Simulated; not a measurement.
**How much do the gradients of BaTiO3 with hydrogen replacing O depend on the method?**

Cell: a supercell of BaTiO3 (cubic perovskite type, Pm-3m) built from a measured structure from the Crystallography Open Database (COD), with the ions relaxed around the defect (PBE).

Space group I4/mmm (No. 139); a = 8.0120, c = 8.0120 Å.

```csv
site,Wyckoff,site symmetry,x,y,z
Ba,8h,m.2m,0.7510,0.2490,0.0000
Ti5,4e,4mm,0.0000,0.0000,0.7382
Ti6,4d,-4m2,0.5000,0.0000,0.7500
H,2a,4/mmm,0.0000,0.0000,0.0000
O10,4c,mmm.,0.5000,0.0000,0.0000
O12,2b,4/mmm,0.0000,0.0000,0.5000
O13,16n,.m.,0.0000,0.2468,0.7543
```

One atom of each set is listed; the run and its k-mesh use a cell of 20 atoms with edges of 6.94, 6.94, 6.94 Å.

First run. Method: Kohn–Sham DFT, PBE, plane waves and PAW, scalar-relativistic, collinear spin, 420 eV cutoff, Γ-centred 3×3×3 k-points, Fermi–Dirac smearing 0.01 eV. Start moments as typed (μB): 1 on each H, none on the rest.

```json
{"site": "Ba", "V_zz (10²¹ V/m²)": "5.60", "η": "0.13", "m (μB)": "0.00"}
{"site": "Ti5", "V_zz (10²¹ V/m²)": "5.00", "η": "0.00", "m (μB)": "0.06"}
{"site": "Ti6", "V_zz (10²¹ V/m²)": "-1.50", "η": "0.00", "m (μB)": "0.06"}
{"site": "H", "V_zz (10²¹ V/m²)": "0.43", "η": "0.00", "m (μB)": "0.00"}
{"site": "O10", "V_zz (10²¹ V/m²)": "1.83", "η": "0.53", "m (μB)": "0.00"}
{"site": "O12", "V_zz (10²¹ V/m²)": "2.34", "η": "0.00", "m (μB)": "-0.01"}
{"site": "O13", "V_zz (10²¹ V/m²)": "2.13", "η": "0.73", "m (μB)": "0.00"}
```

Second run. The same atoms and settings, except that the functional is r2SCAN and the cutoff is 500 eV.

Question: Given the first result, estimate the second.

Answer: 

```tsv
site	V_zz	η	change of V_zz	m (μB)
Ba	5.81	0.13	+0.21	0.00
Ti5	5.04	0.00	+0.04	0.07
Ti6	-1.52	0.00	-0.02	0.06
H	0.44	0.00	+0.01	0.00
O10	2.15	0.49	+0.32	0.00
O12	2.62	0.00	+0.28	-0.01
O13	2.40	0.67	+0.27	0.00
```

The largest change of V_zz is on O10, from 1.83 to 2.15. In per cent, |V_zz| changes by +4 on Ba, +1 on Ti, +12 to +13 on O (all sites that start above 2).

The defect repeats with the cell of 20 atoms, so it feels its images: sites between two images don't show the values beside a lone defect, and zeros or small values of η there can come from the images' arrangement. O carries a gradient in the pure host already, so the values there aren't the defect's effect alone. The relaxation keeps the site symmetry 4/mmm of the start, so the impurity can't leave its site, and an angle of 180° at it is imposed, not found; a distortion that would localise the partly filled state isn't explored. This high-symmetry form of BaTiO3 is unstable when cold, to polar off-centring of Ti. The symmetry of the cell holds that distortion back, wholly or in part, and it would change the field gradients, the more the larger the distortion. The defect cell has no gap above 0.1 eV on its mesh, so the values can hang on the smearing and the k-mesh. Without spin–orbit coupling (the program notes it for Ba) the gradients can shift by some per cent, and by up to a factor of two, as the program warns. The run lost most of its start moments on H; a state with other moments may lie lower.
For the second run: The program didn't check the stability of this electronic state in full, so a lower one may lie near.

Cost: of two timed runs behind this (inputs of 20 atoms), the shorter needed 95 s of wall time and the longer 2.1 min, on one thread of Arm Neoverse V2. Launch command: `dft run input.yaml --threads 1 --pin off --max-ram 3072MiB --backend cpu --events-out ev --progress --plain --runs-dir out`. The machines were shared, so the times are rough. The program was a development build.
